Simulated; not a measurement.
Be2Si:
```
CELL_PARAMETERS angstrom
      2.39331     0.00000     0.00000
     -1.19666     2.07267     0.00000
      0.00000     0.00000    34.00000
ATOMIC_POSITIONS crystal
  Be 0.66667 0.33333 0.44123
  Si 0.00000 0.00000 0.50000
  Be 0.33333 0.66667 0.55877
```
Free-standing layer in the xy plane with vacuum along z and no interaction between images.

Relaxed with r²SCAN+D4.

Problem. All from r²SCAN+D4 in a plane-wave PAW code, unless another level is named. Give the electronic character.

Solution. metallic.

Problem. Predict the work function.

Solution. 4.67 eV.

Space group P-3m1 (1T M2X-type). The layer was typed in or built on a layer type; whether it exists free-standing was not checked. The r²SCAN+D4 relaxation kept the symmetry of its start; whether a distortion lowers the energy is not shown.

Potentials: the later of the program's two PAW sets.
